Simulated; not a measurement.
PtW (L1₀ or tetragonal B2, space group No. 123) at seven volumes, PBEsol (plane waves, PAW), shape and atoms relaxed at each. One row is withheld.

| V (Å³/atom) | P (GPa) |
|---|---|
| 13.739 | 38.04 |
| 14.192 | 23.15 |
| 14.645 | 10.59 |
| 15.098 | 0.00 |
| 15.550 | -8.92 |
| 16.003 | -16.43 |
| 16.456 | ? |

Q: Fit the shown pressures and predict the withheld one.

A: P = (3/2)B₀(x^(7/2) − x^(5/2))[1 + (3/4)(B′ − 4)(x − 1)] with x = (V₀/V)^(2/3). Least squares on the six rows gives V₀ = 15.098 Å³/atom, B₀ = 323 GPa, B′ = 4.66. At V = 16.456, x = 0.9442 and P = -22.77 GPa. The run itself gave -22.72 GPa.

Space group P4/mmm (L1₀ or tetragonal B2). The start of the workflow was typed in or built on a structure type; neither database checked (COD, Materials Project) lists it. Whether it is the stable phase at ambient conditions was not checked. The cell was relaxed with PBEsol under the symmetry of its start; of distortions, only those at the zone centre were tested. The run is not spin-polarised. Spin–orbit coupling is left out wherever it is not named.

Potentials: the earlier of the program's two PAW sets. The files were generated under PBE; for other functionals the program regenerates the frozen cores, and for LDA and PBEsol the local potential too.
